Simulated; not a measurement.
Problem. Free-standing sheets of Ge4H, diamond (111) sheet of 4 bilayers layer and C3H, diamond (111) sheet of 3 bilayers layer are relaxed with PBE (plane waves, PAW). Aligned at the vacuum level, what band offsets and what type of junction result?

Solution. Ge4H: VBM -4.43, CBM -4.17 eV; C3H: VBM -3.84, CBM -0.96 eV. Valence offset 0.60 eV (C3H higher), conduction offset 3.21 eV (Ge4H lower): type III (broken gap).

Mismatch of the primitive lattice constants: 4.069 against 2.529 Å, 60.9 %.

Natural alignment of Kohn–Sham levels: no interface dipole, strain or quasiparticle shift.

All cells were relaxed under the symmetry of their starts (and spin orders); stability against distortions was not tested throughout. Scalar-relativistic: spin–orbit coupling is off unless named, which matters more the heavier the elements. Constructed layers (a layer type filled with these elements): Ge4H, diamond (111) sheet of 4 bilayers layer; C3H, diamond (111) sheet of 3 bilayers layer.

Potentials: the later of the program's two PAW sets.
